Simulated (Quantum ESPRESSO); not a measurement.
```
GeS2
1.0
    3.42650     0.00000     0.00000
    0.00000     3.42650     0.00000
    0.00000     0.00000    15.80000
S Ge
2 1
Cartesian
  0.00000   1.71325  -1.41316
  1.71325   0.00000   1.41316
  0.00000   0.00000   0.00000
```

The layer was cut from Materials Project entry mp-1071032 and relaxed with LDA in a cell 15.8 Å high, with the Coulomb interaction truncated along z.

What does LDA (pw.x of Quantum ESPRESSO, ONCV potentials, without SOC) give for the electronic structure near the Fermi level?

The LDA gap is indirect, 1.40 eV, from X to Γ; the smallest direct gap is 1.62 eV. The valence-band maximum lies 5.67 eV below the vacuum level. Spin-orbit splittings are left out.

This is a model layer cut from the bulk structure; whether it is stable on its own was not checked.
